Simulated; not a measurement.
Given:

SnTe₂:
```
SnTe2
1.0
    2.06965     1.19491     6.16234
   -2.06965     1.19491     6.16234
    0.00000    -2.38982     6.16234
Sn Te
1 2
Direct
  0.00000   0.00000   0.00000
  0.23498   0.23498   0.23498
  0.76502   0.76502   0.76502
```

This is the PBE+D3(BJ)-relaxed structure.

All from PBE+D3(BJ) in a plane-wave PAW code, unless another level is named. Give the electronic character.

metallic (no gap).

And the formation energy from the elements (no fitted shifts)?

-0.10 eV/atom.

Next, the density of states at the Fermi level?

0.79 states/eV per atom (mean over ±0.08 eV).

Space group R-3m. A made-up cell: these elements were put on the sites of a structure type; neither database checked (COD, Materials Project) lists it. Its standing as an ambient phase is unchecked. The PBE+D3(BJ) relaxation kept the symmetry of its start; whether a distortion lowers the energy is not shown. The references are the lowest solids computed at this level, not always the standard phases. Scalar-relativistic: spin–orbit coupling is off unless named, which matters more the heavier the elements.

Potentials: the later of the program's two PAW sets.
